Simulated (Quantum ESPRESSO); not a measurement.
Electric field gradients in KCaCl3

```xyz
5
Lattice="3.8229 -3.8243 0.0000 3.8229 3.8243 0.0000 -0.0005 0.0000 5.4065" Properties=species:S:1:pos:R:3 pbc="T T T"
K      7.6303     0.0000     5.4064
Ca     3.8065     0.0000     2.6233
Cl     5.7147     1.9271     2.6102
Cl     5.7147    -1.9271     2.6102
Cl     3.8781     0.0000     5.3262
```
The cell comes from the Materials Project (a computed structure). It is KCaCl3 in Cm; whether this form has been observed was not checked. Stability against distortions was not tested.

Computed: field gradients by a PBE PAW density (pw.x of a modified build of Quantum ESPRESSO, JTH datasets) with the all-electron reconstruction of Petrilli and co-workers, 25 Ha, k-mesh 4×4×4 through Γ.

```
site              site symmetry  Vzz (a.u.)   η_Q        ∣C_Q∣ (MHz)
----------------  -------------  ----------  ----  -----------------
K (atom 1)                    m  under 0.02     –   under 0.27 (³⁹K)
Ca (atom 2)                   m  under 0.02     –  under 0.19 (⁴³Ca)
Cl1 (atoms 3, 4)              1       0.349  0.01        6.70 (³⁵Cl)
Cl2 (atom 5)                  m       0.350  0.01        6.72 (³⁵Cl)
```

Quadrupole moments taken as inputs (sizes, barn, from the tables of PySCF and pymatgen): ³⁹K 0.0585, ⁴³Ca 0.0408, ³⁵Cl 0.0817.

Convention: |Vzz| is the largest principal value, η_Q = (Vxx − Vyy)/Vzz, |C_Q| = |eQVzz/h|. Cores are frozen. Against all-electron runs on small test molecules, this scheme's |Vzz| missed by −3 to −9 % on Cl.
